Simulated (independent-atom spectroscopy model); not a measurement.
# X-ray reflectivity of Ga₂O₃ / NiO / Si

Simulated: specular X-ray reflectivity by Parratt recursion with Névot-Croce roughness and Henke factors; no beam divergence or background; θ is the grazing angle of incidence, not 2θ. Photon energy 17479.3 eV; layers from the top.

```csv
layer,density (g/cm³),thickness (nm),roughness of its top (nm)
Ga₂O₃,5.15,55.9,0.46
NiO,6.36,2.09,0.44
Si,2.33,substrate,0.68
```

(θ (°), log₁₀ R): (0.060, -0.02), (0.070, -0.02), (0.080, -0.02), (0.090, -0.03), (0.100, -0.03), (0.110, -0.04), (0.120, -0.05), (0.130, -0.07), (0.140, -0.11), (0.150, -0.50), (0.160, -0.97), (0.170, -0.78), (0.180, -1.53), (0.190, -1.05), (0.200, -1.98), (0.210, -1.33), (0.220, -1.64), (0.230, -2.06), (0.240, -1.53), (0.250, -2.22), (0.260, -2.09), (0.270, -1.77), (0.280, -2.58), (0.290, -2.29), (0.300, -1.96), (0.310, -2.71), (0.320, -2.59), (0.330, -2.14), (0.340, -2.68), (0.350, -3.04), (0.360, -2.32), (0.370, -2.64), (0.380, -3.83), (0.390, -2.55), (0.400, -2.62), (0.410, -4.23), (0.420, -2.86), (0.430, -2.68), (0.440, -3.47), (0.450, -3.35)

The reflectivity stays below one half from 0.15° on. Away from its ends the grid shows 11 minima deeper than 0.02 in log₁₀ R, and log₁₀ R is -3.3 at 0.45°. Above the critical angle this step would barely resolve the fastest fringes.
